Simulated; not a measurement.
Starting cell, Si (space group Ia-3):

```yaml
crystal:
  lattice:
    - [-6.65864, 6.65864, 6.65864]
    - [0.00000, 0.00000, 6.65864]
    - [0.00000, 6.65864, 0.00000]
  atoms:
    - { symbol: Si, position: [0.89852, 0.20295, 0.20295] }
    - { symbol: Si, position: [0.39852, 0.20295, 0.20295] }
    - { symbol: Si, position: [0.10148, 0.00000, 0.29705] }
    - { symbol: Si, position: [0.60148, 0.00000, 0.29705] }
    - { symbol: Si, position: [0.89852, 0.50000, 0.00000] }
    - { symbol: Si, position: [0.39852, 0.50000, 0.00000] }
    - { symbol: Si, position: [0.60148, 0.29705, 0.50000] }
    - { symbol: Si, position: [0.10148, 0.29705, 0.50000] }
    - { symbol: Si, position: [0.60148, 0.79705, 0.79705] }
    - { symbol: Si, position: [0.10148, 0.79705, 0.79705] }
    - { symbol: Si, position: [0.89852, 0.00000, 0.70295] }
    - { symbol: Si, position: [0.39852, 0.00000, 0.70295] }
    - { symbol: Si, position: [0.10148, 0.50000, 0.00000] }
    - { symbol: Si, position: [0.60148, 0.50000, 0.00000] }
    - { symbol: Si, position: [0.39852, 0.70295, 0.50000] }
    - { symbol: Si, position: [0.89852, 0.70295, 0.50000] }
```

The atoms are displaced by Q × the pattern below (from a DFPT mode at H = (0.5, 0.5, 0.5), largest move 1; Q in Å), at fixed cell. It is one choice among 3 degenerate patterns. (q is in reciprocal vectors of the primitive cell; the cell shown is doubled to hold the pattern.)

```tsv
atom	x	y	z
Si1	0.292	0.309	-0.905
Si2	-0.292	-0.309	0.905
Si3	0.292	0.309	0.905
Si4	-0.292	-0.309	-0.905
Si5	0.292	-0.309	0.905
Si6	-0.292	0.309	-0.905
Si7	-0.292	0.309	0.905
Si8	0.292	-0.309	-0.905
Si9	0.292	0.309	-0.905
Si10	-0.292	-0.309	0.905
Si11	-0.292	-0.309	-0.905
Si12	0.292	0.309	0.905
Si13	-0.292	0.309	-0.905
Si14	0.292	-0.309	0.905
Si15	0.292	-0.309	-0.905
Si16	-0.292	0.309	0.905
```

Computed with PBE (plane waves to 420 eV, PAW, scalar-relativistic). k mesh 10×10×10 (Γ-centred), Fermi-Dirac smearing 0.05 eV. E stands for the smeared free energy. Stress and pressure are positive under compression. With partly filled bands, energies and forces of such displacements shift with the k mesh and the smearing. Si was relaxed with its symmetry unable to fall. This is one of several known forms of Si; the measured ambient cells at hand have space group No. 227. The zero of ΔE is the undisplaced structure.

```json
[
 {"Q (Å)": "-0.180", "ΔE (meV/cell)": "5780", "P (GPa)": "5.8", "−dE/dQ from forces (eV/Å)": "66.563"},
 {"Q (Å)": "-0.150", "ΔE (meV/cell)": "3975", "P (GPa)": "4.0", "−dE/dQ from forces (eV/Å)": "53.990"},
 {"Q (Å)": "-0.120", "ΔE (meV/cell)": "2530", "P (GPa)": "2.5", "−dE/dQ from forces (eV/Å)": "42.481"},
 {"Q (Å)": "-0.090", "ΔE (meV/cell)": "1420", "P (GPa)": "1.4", "−dE/dQ from forces (eV/Å)": "31.610"},
 {"Q (Å)": "-0.060", "ΔE (meV/cell)": "631", "P (GPa)": "0.6", "−dE/dQ from forces (eV/Å)": "21.025"},
 {"Q (Å)": "-0.030", "ΔE (meV/cell)": "158", "P (GPa)": "0.1", "−dE/dQ from forces (eV/Å)": "10.510"},
 {"Q (Å)": "0.000", "ΔE (meV/cell)": "0", "P (GPa)": "0.0", "−dE/dQ from forces (eV/Å)": "0.000"},
 {"Q (Å)": "0.030", "ΔE (meV/cell)": "158", "P (GPa)": "0.1", "−dE/dQ from forces (eV/Å)": "-10.510"},
 {"Q (Å)": "0.060", "ΔE (meV/cell)": "631", "P (GPa)": "0.6", "−dE/dQ from forces (eV/Å)": "-21.025"},
 {"Q (Å)": "0.090", "ΔE (meV/cell)": "1420", "P (GPa)": "1.4", "−dE/dQ from forces (eV/Å)": "-31.610"},
 {"Q (Å)": "0.120", "ΔE (meV/cell)": "2530", "P (GPa)": "2.5", "−dE/dQ from forces (eV/Å)": "-42.481"},
 {"Q (Å)": "0.150", "ΔE (meV/cell)": "3975", "P (GPa)": "4.0", "−dE/dQ from forces (eV/Å)": "-53.990"},
 {"Q (Å)": "0.180", "ΔE (meV/cell)": "5780", "P (GPa)": "5.8", "−dE/dQ from forces (eV/Å)": "-66.563"}
]
```

Derived quantities:

```
Property                                                                                                              Value
-----------------------------------------------------------  --------------------------------------------------------------
Energy at Q = 0.180 Å                                                                                         5780 meV/cell
Space group of the distorted cell                                                          Pcca (No. 54), lowered from Ia-3
Symmetry of the curve                                                                         even: the same for both signs
Shape of the curve                                           a single well with its minimum at or next to zero displacement
Harmonic wavenumber from the curvature (finite differences)                                                        460 cm⁻¹
```

The 13 points together took roughly 40 core-minutes.

(A displaced cell: forces are minus the slopes of the energy, force constants its curvatures, and phonons follow from these.)
